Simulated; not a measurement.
## Straining Ti$_{2}$Rh

The calculation used an electronic-structure code, DFT PBEsol, scalar-relativistic, plane waves, PAW. Settings: 420 eV cutoff, 12×12×4 k-mesh, Gaussian smearing of 0.10 eV, no spin polarisation.

Starting point, cell and atoms relaxed:

```
CELL_PARAMETERS angstrom
3.03279 0.00000 0.00000
0.00000 3.03279 0.00000
0.00000 0.00000 9.68715
ATOMIC_POSITIONS crystal
Ti 0.50000 0.50000 0.16206
Ti 0.00000 0.00000 0.33794
Ti 0.00000 0.00000 0.66206
Ti 0.50000 0.50000 0.83794
Rh 0.00000 0.00000 0.00000
Rh 0.50000 0.50000 0.50000
```

Deformation: all cell vectors scaled alike, the atoms relaxed, all within the symmetry that the strain leaves. Energies are extrapolated to zero smearing.

Q: Give the structure at +2.0 %.

A:
```
CELL_PARAMETERS angstrom
3.09345 0.00000 0.00000
0.00000 3.09345 0.00000
0.00000 0.00000 9.88089
ATOMIC_POSITIONS crystal
Ti 0.50000 0.50000 0.16104
Ti 0.00000 0.00000 0.33896
Ti 0.00000 0.00000 0.66104
Ti 0.50000 0.50000 0.83896
Rh 0.00000 0.00000 0.00000
Rh 0.50000 0.50000 0.50000
```
Space group I4/mmm (139), 27.9 meV/atom over the relaxed crystal.

Wall-clock times with 6 atoms in the input, where recorded: PBEsol single point, 21 s; PBEsol relaxation (6 runs), 67 to 81 s each. They ran on one thread (processor not recorded). The times give a sense of scale, and aren't a controlled comparison. The program was a development build.
